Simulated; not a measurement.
A run. Input:

Input:
```yaml
crystal:
  lattice:
    - [0.0, 2.4262276865, 2.4262276865]
    - [2.4262276865, 0.0, 2.4262276865]
    - [2.4262276865, 2.4262276865, 0.0]
  atoms:
    - { symbol: Be, position: [0.0, 0.0, 0.0] }
    - { symbol: S, position: [0.25, 0.25, 0.25] }
kpoints:
  mp_grid: { grid: [7, 7, 7] }
  band_path:
    path:
      - [[0.0, 0.0, 0.0], [0.5, 0.0, 0.5], [0.625, 0.25, 0.625]]  # Γ-X-U
      - [[0.375, 0.375, 0.75], [0.0, 0.0, 0.0], [0.5, 0.5, 0.5], [0.5, 0.25, 0.75], [0.5, 0.0, 0.5]]  # K-Γ-L-W-X
      - [[0.0, 0.0, 0.0], [0.0, 0.5, 0.5]]
    npoints: 5
hamiltonian:
  xc: hse06
  pseudopotentials: { paw: { folder: ./paw }, kind: paw }
scf:
  n_extra_bands: 8
  occupations: { method: fixed }
checkpoint: { write: static.run }
output:
  forces: true
  stress: true
  eigenvalues: true
  dos:
    e_range: [-15.0, 12.0]
    de: 0.05
    projected: { site_lists: { cell: [Be, S] } }
```

Output (shortened):

```
WARN output.stress: scf.convergence.dr2_threshold = 1e-7 eV (the SCF's general default) is looser than the 2e-10 eV advised for a printed stress (1e-10 eV for …
WARN output.stress: scf.exx.energy_threshold = 1e-6 eV is looser than the 2e-8 eV advised for a stress under a hybrid functional (1e-8 eV for each atom of the …
Pseudopotential: Be, paw, valence charge 2
Pseudopotential: S, paw, valence charge 6
Functional definition: HSE06
davidson cushion auto → on  (no smearing: the cushion is to keep the highest requested band from converging to the state above it …
Crystal: 2 atoms, lattice volume = 28.564 Å³
Basis set: ecut = 420 eV, 537 PW (Γ), exchange–correlation on 48×48×48 points (8 copies of the dense FFT grid, shifted against one another)
Bands: 12, of which v1, the nominal top of the filled ones, is band 4 counted from 1 (3 counted from 0)
Symmetry: 24 space group operations
Space group: F-43m (ITA 216), of the structure as read, at distance tolerance 3.1e-5 Å
k-points: 20 of 343 (time reversal used)
SCF iter   1: F=—  HF=-997.095447 eV  |F-HF|=—  |Δ(HF+E_count)|=         —  Δρ=4.42e-2  dr2=5.27e-1  ethr=1.00e-1  ⟨swp⟩=4.8  Hψ=989  notcnv=0
preconditioner: auto → none
SCF iter   2: F=—  HF=-996.970774 eV  |F-HF|=—  |Δ(HF+E_count)|=   1.25e-1  Δρ=1.88e-2  dr2=8.17e-2  ethr=6.58e-3  ⟨swp⟩=2.1  Hψ=563  notcnv=0
iter 3 solved again at ethr=2.62e-5 eV; its pass at ethr=1.02e-3 eV (dr2=2.09e-3 eV) is discarded
SCF iter   3: F=—  HF=-996.959210 eV  |F-HF|=—  |Δ(HF+E_count)|=   1.16e-2  Δρ=2.55e-3  dr2=2.10e-3  ethr=2.62e-5  ⟨swp⟩=3.5  Hψ=1228  notcnv=0
SCF iter   4: F=-996.959175 eV  HF=-996.959137 eV  |F-HF|=3.84e-5  |Δ(HF+E_count)|=   7.28e-5  Δρ=9.15e-4  dr2=1.33e-4  ethr=2.62e-5  ⟨swp⟩=2.4  Hψ=569  notcnv=0
SCF 1 stopped early in 4 iterations: F = -996.959175 eV  dr2 = 1.33e-4
Crystal: 2 atoms, lattice volume = 28.564 Å³
Exchange kernel: α = 0.2500, screened, ω = 0.2079 Å⁻¹, Wigner–Seitz truncation, v(0) = 1046.6372 eV·Å³, q-mesh 7×7×7, nearest image of the exchange supercell L …
Frozen-core exchange: fock
SCF iter   1: F=—  HF=-997.773417 eV  |F-HF|=—  |Δ(HF+E_count)|=         —  Δρ=4.07e-3  dr2=3.25e-3  ethr=1.66e-5  ⟨swp⟩=5.8  Hψ=1109  notcnv=0
preconditioner: auto → none
SCF iter   2: F=—  HF=-997.772400 eV  |F-HF|=—  |Δ(HF+E_count)|=   1.02e-3  Δρ=1.60e-3  dr2=5.50e-4  ethr=1.66e-5  ⟨swp⟩=3.0  Hψ=589  notcnv=0
SCF iter   3: F=—  HF=-997.773680 eV  |F-HF|=—  |Δ(HF+E_count)|=   1.28e-3  Δρ=3.19e-4  dr2=3.06e-5  ethr=5.26e-6  ⟨swp⟩=2.8  Hψ=581  notcnv=0
SCF iter   4: F=—  HF=-997.773670 eV  |F-HF|=—  |Δ(HF+E_count)|=   1.05e-5  Δρ=3.78e-5  dr2=1.95e-6  ethr=3.18e-7  ⟨swp⟩=3.0  Hψ=669  notcnv=0
SCF iter   5: F=-997.773682 eV  HF=-997.773682 eV  |F-HF|=1.99e-7  |Δ(HF+E_count)|=   1.22e-5  Δρ=4.19e-5  dr2=5.29e-7  ethr=2.08e-9  ⟨swp⟩=4.0  Hψ=838  notcnv=0  defer=1
SCF 2 stopped early in 5 iterations: F = -997.773682 eV  dr2 = 5.29e-7
hybrid outer 1: dexx = +1.550e-3 eV, tail = 1.94e-6 eV
Crystal: 2 atoms, lattice volume = 28.564 Å³
Exchange kernel: α = 0.2500, screened, ω = 0.2079 Å⁻¹, Wigner–Seitz truncation, v(0) = 1046.6372 eV·Å³, q-mesh 7×7×7, nearest image of the exchange supercell L …
Frozen-core exchange: fock
SCF iter   1: F=—  HF=-997.773676 eV  |F-HF|=—  |Δ(HF+E_count)|=         —  Δρ=1.47e-5  dr2=3.05e-8  ethr=1.21e-7  ⟨swp⟩=2.3  Hψ=569  notcnv=0
preconditioner: auto → none
SCF iter   2: F=-997.773676 eV  HF=-997.773676 eV  |F-HF|=8.77e-10  |Δ(HF+E_count)|=  9.77e-10  Δρ=5.19e-6  dr2=3.68e-9  ethr=3.58e-10  ⟨swp⟩=3.7  Hψ=816  notcnv=0
SCF 3 converged in 2 iterations: F = -997.773676 eV  dr2 = 3.68e-9
  Residual-converged pass: ⟨swp⟩=3.0  Hψ=460  notcnv=0  max |occ|·‖R‖ = 2.4e-6 eV (tolerance 2.4e-6 eV)  dr2=3.68e-9  dr2_onsite=3.78e-10  max |Δocc| = 0.0e0
hybrid outer 2: dexx = +1.599e-8 eV, tail = 8.25e-9 eV, Δε = 8.85e-4 eV (about 7.91e-5 eV left of the loop's levels)
NSCF: frozen V_eff on 38 k-points
hybrid SCF converged: 2 outer / 7 inner (+4 warm-up), last move |dexx| = 1.60e-8 eV, tail = 8.25e-9 eV
Stability not checked (fock_operator)
Free energy (F): -997.773676 eV
Frozen-core exchange: fock
Harris-Foulkes:  -997.773676 eV  (|F-HF|=8.77e-10)
Internal energy: -997.773676 eV  (E = F + TS)
E sigma→0 (E₀):  -997.773676 eV
Fermi energy:    4.673467 eV
--- Per-component energies (eV) ---
  E_band       = -7.773106
  E_kinetic    = 127.227423
  E_local      = -119.784794  (includes V_loc(G=0)·N_el)
  E_nonlocal   = 37.753044
  E_hartree    = 35.671945
  E_xc         = -88.841009
  E_vxc        = -84.121688  (∫ρ·V_xc dr)
  E_exx        = -14.270607  (= α·E_x^exact, valence–valence)
  E_paw        = -674.759590  (= ΣΔE_a)
  E_vpaw       = -11.649530  (= ΣTr[D̂ρ^β])
  E_aug_tail   = -0.000001  (compensation charges beyond the density's cutoff)
  E_ewald      = -300.668173
  E_core_change = -0.101916  (= ΣΔE_core)
  E_smearing   =  0.000000  (= −TS)
  E_closure    = 0.000000  (closes the sum)
  Σ components = -997.773676   (vs F -997.773676, Δ=0.00e0)
  [band-id]    e_kinetic+e_local+e_nonlocal+2·e_hartree+e_vxc+2·e_exx+e_vpaw+e_augmentation_tail = -7.772869   (vs E_band -7.773106, Δ=2.36e-4)
--- Forces (eV/Å), atoms counted from 1 ---
  atom   1  Be     0.00000000     0.00000000     0.00000000
  atom   2  S      0.00000000     0.00000000     0.00000000
  max |Σ_I F_I| component: 3.09e-16 eV/Å
--- Stress (GPa, compression-positive) ---
        0.005683       0.000000       0.000000
        0.000000       0.005683       0.000000
        0.000000       0.000000       0.005683
  P = ⅓ Tr σ = 0.0057 GPa (0.057 kbar)
--- Band table (eV; the first three rows and the last of 20) ---
  k-point 0: bands = ["-10.3955", "4.6735", "4.6735", "4.6735", "11.5459", "11.5459", "11.5459", "11.7297", "18.8262", "18.8262", "20.9540", "22.6622"]
  k-point 1: bands = ["-10.1422", "3.0801", "4.4069", "4.4069", "11.4349", "12.0179", "12.0179", "13.4052", "17.9878", "17.9878", "20.7127", "22.8394"]
  k-point 2: bands = ["-9.4676", "0.4553", "3.9169", "3.9169", "11.3555", "12.5577", "12.5577", "15.8711", "18.1186", "18.1186", "20.2530", "24.0149"]
  k-point 19: bands = ["-8.0193", "-0.1462", "0.2488", "1.7480", "11.4542", "13.9224", "15.2467", "15.5930", "18.9543", "20.8203", "23.5794", "25.5792"]
```

Cost: about 2.1 core-minutes (a rough figure) on shared cores.

The cell was relaxed with HSE06 under the symmetry of its start.

Potentials: the earlier of the program's two PAW sets. The files were generated under PBE; for other functionals the program regenerates the frozen cores, and for LDA and PBEsol the local potential too.

The program is a plane-wave DFT code.
